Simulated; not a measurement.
Rb₂NaScCl₆:
```cif
data_Cl6NaRb2Sc
_chemical_formula_sum 'Rb2 Na1 Sc1 Cl6'
_space_group_name_H-M_alt 'P 1'
_space_group_IT_number 1
_cell_length_a 7.33301
_cell_length_b 7.33301
_cell_length_c 7.33301
_cell_angle_alpha 60.000
_cell_angle_beta 60.000
_cell_angle_gamma 60.000
loop_
_space_group_symop_operation_xyz
  'x, y, z'
loop_
_atom_site_label
_atom_site_type_symbol
_atom_site_fract_x
_atom_site_fract_y
_atom_site_fract_z
_atom_site_occupancy
Rb1 Rb 0.75000 0.75000 0.75000 1
Rb2 Rb 0.25000 0.25000 0.25000 1
Na1 Na 0.50000 0.50000 0.50000 1
Sc1 Sc 0.00000 0.00000 0.00000 1
Cl1 Cl 0.76075 0.23925 0.23925 1
Cl2 Cl 0.23925 0.76075 0.76075 1
Cl3 Cl 0.23925 0.76075 0.23925 1
Cl4 Cl 0.76075 0.23925 0.76075 1
Cl5 Cl 0.23925 0.23925 0.76075 1
Cl6 Cl 0.76075 0.76075 0.23925 1
```

This is the r²SCAN-relaxed structure.

All from DFT-r²SCAN with PAW potentials, unless another level is named. Predict the Bader charges.

Rb +0.90, Na +0.88, Sc +2.03, Cl -0.78 e.

Space group Fm-3m. The first step of the workflow began from a Materials Project structure, measured or hypothetical; the Crystallography Open Database copy checked does not list it. Whether it is the stable phase at ambient conditions was not checked. The cell was relaxed with r²SCAN under the symmetry of its start; whether a distortion lowers the energy is not shown. No spin polarisation was allowed.

Potentials: the later of the program's two PAW sets.
